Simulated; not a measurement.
## Computed properties of Ti2AlC

Ti2AlC:
```
Ti2AlC
1.0
    3.03739     0.00000     0.00000
   -1.51870     2.63046     0.00000
    0.00000     0.00000    13.63066
Ti Al C
4 2 2
Cartesian
  0.00000   1.75364   1.13615
  1.51870   0.87682  12.49451
  1.51870   0.87682   7.95147
  0.00000   1.75364   5.67918
  0.00000   1.75364  10.22299
  1.51870   0.87682   3.40766
  0.00000   0.00000   0.00000
  0.00000   0.00000   6.81533
```

Space group P6_3/mmc (No. 194); conventional cell a = b = 3.0374 Å, c = 13.6307 Å, α = β = 90.00°, γ = 120.00°.

Method: PBEsol in a plane-wave PAW code. Structure relaxed to zero pressure with the same functional. Other levels are named where they apply.

**Cell and energy**

```
Quantity                                                      Result
-----------------------------------------------------  -------------
Volume per atom                                             13.61 Å³
Density                                                   4.11 g/cm³
Formation energy from the elements (no fitted shifts)  -0.75 eV/atom
```

**Electronic structure**

```
Item                                                                         Value
------------------------------------  --------------------------------------------
Electronic character                                             metallic (no gap)
Density of states at the Fermi level  0.32 states/eV per atom (mean over ±0.08 eV)
```

**Mechanics**

```
Item                                                                                            Value
--------------------------------------------  -------------------------------------------------------
Bulk modulus (Birch–Murnaghan fit)                                                            145 GPa
Pressure derivative B′                                                                            4.3
Elastic constants (relaxed ions, GPa)         C11 = 317, C12 = 65.8, C13 = 65.7, C33 = 283, C44 = 117
Mechanical stability                                           stable (all eigenvalues of C positive)
Hill bulk and shear moduli                                                            146 and 120 GPa
Young's modulus                                                                               282 GPa
Poisson's ratio                                                                                  0.18
Debye temperature from the elastic constants                                                    741 K
```

**Phonons**

```
Property                                        Value
-----------------------------  ----------------------
Highest zone-centre frequency               664 cm^-1
Zone-centre stability          no imaginary mode at Γ
```

The first step of the workflow began from a Materials Project structure, measured or hypothetical; the Crystallography Open Database copy checked does not list it. Whether it is the stable phase at ambient conditions was not checked. The cell was relaxed with PBEsol under the symmetry of its start. The run is not spin-polarised. As this level gives no gap, shear constants depend on the k-mesh and smearing (Fermi–Dirac, 0.1 eV here). As this level gives no gap, phonon frequencies hold no LO–TO term and depend on the k-mesh and smearing (Fermi–Dirac, 0.1 eV here). The references are the lowest solids computed at this level, not always the standard phases.

Potentials: the earlier of the program's two PAW sets. The files were generated under PBE; for other functionals the program regenerates the frozen cores, and for LDA and PBEsol the local potential too.
